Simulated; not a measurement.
TbSb:
```yaml
crystal:
  lattice:
    - [0.00000, 3.11945, 3.11945]
    - [3.11945, 0.00000, 3.11945]
    - [3.11945, 3.11945, 0.00000]
  atoms:
    - { symbol: Tb, position: [0.50000, 0.50000, 0.50000], spin: 6.0 }
    - { symbol: Sb, position: [0.00000, 0.00000, 0.00000], spin: -0.1 }
```

Relaxed with r²SCAN.

Map the valence electron density (e/Å³), cut off at 3 on the plane through (0.500, 0.500, 0.500) spanned by u = [1, 0, 0] and v = [0, 1, -1] in lattice vectors, from r²SCAN (plane waves, PAW).

x is the fraction of u, y of v (the angle between them is 90°; rows are the nearest grid lines); atoms in the plane: Tb at (0.00, 0.00), Sb at (0.50, 0.50).
```
|99995100000000000159999|
|99995100000000000159999|
|99983100000000000138999|
|99842000000000000024899|
|65321000000000000012356|
|11100000000000000000111|
|00000000111111100000000|
|00000001123332110000000|
|00000011258985211000000|
|00000012599999521000000|
|00000013899999831000000|
|00000013999999931000000|
|00000013899999831000000|
|00000012599999521000000|
|00000011258985211000000|
|00000001123332110000000|
|00000000111111100000000|
|11100000000000000000111|
|65321000000000000012356|
|99842000000000000024899|
|99983100000000000138999|
|99995100000000000159999|
|99995100000000000159999|
```
Scale: ten equal steps from 0.071 (start of '0') to 3.00 (end of '9'), in the order '0123456789'; x runs from 0.000 to 1.00, y from 0.000 (bottom) to 1.00 (top).

The density is the valence pseudo-density with augmentation charge, so density and ELF within about 1 Å of a nucleus are not all-electron values.

Space group Fm-3m (rock salt). The workflow started from an entry of the Crystallography Open Database (COD). Its standing as an ambient phase is unchecked. The cell was relaxed with r²SCAN under the symmetry of its start; whether a distortion lowers the energy is not shown. Magnetic state: ferromagnetic, the only order run, not a proven ground state. The cell computed holds one magnetic atom, so no antiferromagnetic order was within reach. The 4f shell is in the valence, and the state reached may lie above the lowest one. Other orbital occupations within this spin state were not tried. No Hubbard U is applied. Spin–orbit coupling is left out wherever it is not named.

Potentials: the later of the program's two PAW sets.
